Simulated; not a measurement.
K2PtC6N6, one structure, two calculations

Cell: a refined structure from the COD, its atoms then relaxed with PBE in this cell.

```cif
data_K2PtC6N6
_symmetry_space_group_name_H-M 'P-31m'
_symmetry_Int_Tables_number 162
_cell_length_a 7.3928
_cell_length_b 7.3928
_cell_length_c 6.6613
_cell_angle_alpha 90.000
_cell_angle_beta 90.000
_cell_angle_gamma 120.000
loop_
_atom_site_label
_atom_site_type_symbol
_atom_site_symmetry_multiplicity
_atom_site_Wyckoff_symbol
_atom_site_fract_x
_atom_site_fract_y
_atom_site_fract_z
K K 2 d 0.3333 0.6667 0.5000
Pt Pt 1 a 0.0000 0.0000 0.0000
C C 6 k 0.2230 0.2230 0.1740
N N 6 k 0.3513 0.3513 0.2751
```

One atom of each set is listed.

First run. Level of theory: DFT, PBE, plane waves and PAW, scalar-relativistic, 420 eV cutoff, Γ-centred 5×5×5 k-points, Fermi–Dirac smearing 0.05 eV.

| site | V_zz (10²¹ V/m²) | η |
| --- | --- | --- |
| K | 0.75 | 0.00 |
| Pt | -0.48 | 0.00 |
| C | -3.97 | 0.08 |
| N | -7.23 | 0.00 |

Second run. The same atoms and settings, except that the functional is r2SCAN and the cutoff is 500 eV.

(1) What does the second run give?

## Answers

(1) 

```
site   V_zz     η  change of V_zz
   K   0.77  0.00           +0.02
  Pt  -0.35  0.00           +0.13
   C  -4.32  0.07           -0.35
   N  -7.45  0.00           -0.22
```

The largest change of V_zz is on C, from -3.97 to -4.32. In per cent, |V_zz| changes by +2 on K, +9 on C, +3 on N (all sites that start above 0.5).

Spin–orbit coupling is left out, which by the program's warning shifts gradients at and beside heavy atoms such as Pt by some per cent, and by up to a factor of two. The database entry as given showed forces above 3 eV/Å or a pressure above 30 GPa, though relaxing it moves no atom far.
For the second run: The largest force is 0.9 eV/Å, so the atoms aren't at the calculated equilibrium and relaxing them would move these values. With these PAW files V_zz is typically within 2 to 3 % of all-electron values, but misses above 10 % occur on Pt.

Cost: of two timed runs behind this (inputs of 15 atoms), the shorter needed 72 s of wall time and the longer 98 s, on one thread of Arm Neoverse V1. Launch command: `dft run input.yaml --threads 1 --pin off --max-ram 3072MiB --backend cpu --events-out ev --progress --plain --runs-dir out`. The hosts were shared with other jobs. The program was a development build.
